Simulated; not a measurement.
ZrO:
```xyz
6
Lattice="5.2484 0.0000 0.0000 -2.6242 4.5452 0.0000 0.0000 0.0000 3.1659" Properties=species:S:1:pos:R:3 pbc="T T T"
Zr     0.0000     0.0000     0.0000
Zr     0.0000     3.0301     1.5830
Zr     2.6242     1.5151     1.5830
O      2.1345     0.0000     0.0000
O      1.5569     2.6967     0.0000
O     -1.0672     1.8485     0.0000
```

Relaxed with PBEsol. Special points in fractions of this cell's reciprocal vectors: Γ (0.000, 0.000, 0.000); M (0.500, 0.000, 0.000); K (0.333, 0.333, 0.000); A (0.000, 0.000, 0.500); L (0.500, 0.000, 0.500); H (0.333, 0.333, 0.500).

**Question.** List the band energies nearest the Fermi level at these points for PBEsol with spin–orbit coupling in a plane-wave PAW code.

**Answer.** In eV from the Fermi level; about four levels below and three above (degenerate sets whole), none deeper than 8.9 eV; points with the same levels are listed once.

```csv
k,below,above
Γ,-0.82 -0.82 -0.57 -0.57,0.66 0.66 0.71 0.71
M,-2.12 -2.12 -1.80 -1.80,0.32 0.32 1.73 1.73
K,-1.75 -1.75 -1.72 -1.72,0.58 0.58 1.39 1.39
A,-2.30 -2.30 -2.27 -2.27,0.06 0.06 1.35 1.35
L,-1.35 -1.35 -0.83 -0.83,1.02 1.02 1.28 1.28
H,-1.68 -1.68 -1.34 -1.34,1.49 1.49 1.53 1.53
```

Space group P-62m. The start of the workflow was typed in or built on a structure type; neither database checked (COD, Materials Project) lists it. COD files the formula under space group No. 225. Its standing as an ambient phase is unchecked. Symmetry was held in the PBEsol relaxation; whether a distortion lowers the energy is not shown. No spin polarisation was allowed. A small band overlap can be real or an error of a semilocal functional.

Potentials: the earlier of the program's two PAW sets. The files were generated under PBE; for other functionals the program regenerates the frozen cores, and for LDA and PBEsol the local potential too.
